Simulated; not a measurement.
MgSnO$_{3}$ (cubic perovskite, space group No. 221) at seven volumes, DFT-LDA with PAW potentials, scaled uniformly. One row is withheld.

```json
[
 {"V (Å³/atom)": "11.222", "P (GPa)": "20.83"},
 {"V (Å³/atom)": "11.592", "P (GPa)": "12.71"},
 {"V (Å³/atom)": "11.962", "P (GPa)": "?"},
 {"V (Å³/atom)": "12.332", "P (GPa)": "0.01"},
 {"V (Å³/atom)": "12.702", "P (GPa)": "-4.93"},
 {"V (Å³/atom)": "13.072", "P (GPa)": "-9.10"},
 {"V (Å³/atom)": "13.442", "P (GPa)": "-12.62"}
]
```

Task: Fit the shown pressures and predict the withheld one.

Result: Third-order Birch–Murnaghan: P = (3/2)B₀(x^(7/2) − x^(5/2))[1 + (3/4)(B′ − 4)(x − 1)] with x = (V₀/V)^(2/3). Least squares on the six rows gives V₀ = 12.332 Å³/atom, B₀ = 178.2 GPa, B′ = 4.54. At V = 11.962, x = 1.0205 and P = 5.82 GPa. The run itself gave 5.83 GPa.

Space group Pm-3m (cubic perovskite). The cell is a constructed one: a structure type filled with these elements; neither database checked (COD, Materials Project) lists it. Its standing as an ambient phase is unchecked. The cell was relaxed with LDA under the symmetry of its start. At this level the phase is dynamically unstable (imaginary phonons). Scalar-relativistic: spin–orbit coupling is off unless named, which matters more the heavier the elements.

Potentials: the earlier of the program's two PAW sets. The files were generated under PBE; for other functionals the program regenerates the frozen cores, and for LDA and PBEsol the local potential too.
